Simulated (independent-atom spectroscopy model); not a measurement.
# X-ray fluorescence of Ba₃Ca₂Si₂N₆

Material: Ba₃Ca₂Si₂N₆, density 4.572 g/cm³ (from a DFT-relaxed cell). Simulated primary fluorescence of a thick homogeneous sample (Sherman equation, xraylib cascade cross sections); no secondary enhancement or detector response. Only a fixed set of main lines is modelled (Kα, Kβ; from Sc Lℓ, Lη, Lα, Lβ1-4,6,15, Lγ1-3; from Gd Mα and Mβ, which are rough), and Siegbahn partners within 80 eV are merged at their weighted mean. Lines under 1 keV or 0.3 % are left out.

Input settings:

```yaml
task: "xrf"
elements: ["Ba", "Ca", "Si", "N"]
counts: [3, 2, 2, 6]
density: 4.572   # g/cm^3
photon_energy: 20.216   # keV
incidence_angle: 90   # deg
take_off_angle: 30   # deg
```

Conditions: 20.216 keV photons, incidence 90°, take-off 30° from the surface.

```
energy (keV)  assignment  relative intensity  depth (μm)
       1.740    Si Kα1,2                0.41        0.46
       3.690    Ca Kα1,2                29.6         2.6
       3.954       Ba Lℓ                 3.8         3.0
       4.013    Ca Kβ1,3                 4.6         3.1
       4.331       Ba Lη                 1.5         2.8
       4.465    Ba Lα1,2               100.0         3.1
       4.827      Ba Lβ1                72.0         3.7
       4.897    Ba Lβ3,4                47.9         3.8
       4.994      Ba Lβ6                 1.1         4.0
       5.157   Ba Lβ2,15                22.5         4.4
       5.531      Ba Lγ1                 7.8         2.5
       5.804    Ba Lγ2,3                 6.2         2.2
```

The depth is the 1/e sampling depth of each line in this geometry.

No peak is listed for N: its lines are not excited, lie outside the range or fall under the cut.
